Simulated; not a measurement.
PbSe (rock salt, Fm-3m) at seven volumes, HSE06 (plane waves, PAW), scaled uniformly. One row is withheld.

```json
[
 {"V (Å³/atom)": "26.724", "P (GPa)": "5.88", "gap on the k-mesh (eV)": "0.38"},
 {"V (Å³/atom)": "27.605", "P (GPa)": "?", "gap on the k-mesh (eV)": "?"},
 {"V (Å³/atom)": "28.486", "P (GPa)": "1.65", "gap on the k-mesh (eV)": "0.66"},
 {"V (Å³/atom)": "29.367", "P (GPa)": "-0.01", "gap on the k-mesh (eV)": "0.78"},
 {"V (Å³/atom)": "30.248", "P (GPa)": "-1.41", "gap on the k-mesh (eV)": "0.88"},
 {"V (Å³/atom)": "31.129", "P (GPa)": "-2.61", "gap on the k-mesh (eV)": "0.97"},
 {"V (Å³/atom)": "32.010", "P (GPa)": "-3.63", "gap on the k-mesh (eV)": "1.06"}
]
```

Problem. Fit the shown pressures and predict the withheld one.

Solution. P = (3/2)B₀(x^(7/2) − x^(5/2))[1 + (3/4)(B′ − 4)(x − 1)] with x = (V₀/V)^(2/3). Least squares on the six rows gives V₀ = 29.364 Å³/atom, B₀ = 50.8 GPa, B′ = 4.37. At V = 27.605, x = 1.0420 and P = 3.59 GPa. The run itself gave 3.59 GPa.

Problem. Do the same for the gap.

Solution. A parabola in y = ln(V/V₀) gives E_g = 0.78 + (3.7)y + (-5)y² eV; at y = -0.0618 that is 0.53 eV. The run gave 0.53 eV.

Symmetry was held in the HSE06 relaxation. Spin–orbit coupling is left out wherever it is not named.

Potentials: the later of the program's two PAW sets.
